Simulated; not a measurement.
Relaxed hypothetical ZrPbO$_{3}$ (space group R3c):

```xyz
10
Lattice="2.9214 1.6867 4.8094 -2.9214 1.6867 4.8094 0.0000 -3.3734 4.8094" Properties=species:S:1:pos:R:3 pbc="T T T"
Pb     0.0000     0.0000    10.3149
Pb     0.0000     0.0000     3.1008
Zr     0.0000     0.0000    14.2122
Zr     0.0000     0.0000     6.9981
O      1.5415    -0.5508     8.4154
O     -1.2477    -1.0596     8.4154
O     -0.2938     1.6104     8.4154
O      0.2938    -1.7630     6.0107
O     -1.6737     0.6271     6.0107
O      1.3799     1.1359     6.0107
```

A phonon eigenvector at Γ is frozen into this cell: atom i moves by Q times the vector below, so Q is the largest atomic displacement, in Å. The cell is held.

| atom | x | y | z |
|---|---|---|---|
| Pb1 | 0.000 | 0.000 | 0.014 |
| Pb2 | 0.000 | 0.000 | 0.014 |
| Zr3 | 0.000 | 0.000 | 0.417 |
| Zr4 | 0.000 | 0.000 | 0.417 |
| O5 | 0.044 | -0.519 | -0.853 |
| O6 | -0.472 | 0.221 | -0.853 |
| O7 | 0.428 | 0.298 | -0.853 |
| O8 | -0.428 | 0.298 | -0.853 |
| O9 | 0.472 | 0.221 | -0.853 |
| O10 | -0.044 | -0.519 | -0.853 |

Method: PBEsol (plane waves to 420 eV, PAW, scalar-relativistic). k mesh 7×7×7 (Γ-centred), Fermi-Dirac smearing 0.05 eV. The energy includes the smearing's −TS. Spin-orbit coupling is left out, though Pb is heavy. ZrPbO3 is run without spin polarisation. ZrPbO3 was placed on the given prototype; in this space group it isn't among the measured cells at hand, so it is a hypothetical phase, unless it forms under other conditions; the measured ambient cells at hand have space group No. 55. ZrPbO3 was relaxed with its symmetry unable to fall. The zero of ΔE is the undisplaced structure.

The scan covers Q from -0.280 to 0.280 Å in 13 points.

Problem. Is the energy the same for displacements of ±0.280 Å, and if not, which side lies higher?

Solution. Not even: the negative side lies higher at ±0.280 Å.

Problem. Is this a single well or a double well?

Solution. A single well with its minimum at or next to zero displacement.

Problem. What is the energy change at Q = 0.280 Å?

Solution. 743 meV/cell.

Problem. What harmonic wavenumber does the curvature at Q = 0 give?

Solution. 237 cm⁻¹.

(A displaced cell: forces are minus the slopes of the energy, force constants its curvatures, and phonons follow from these.)
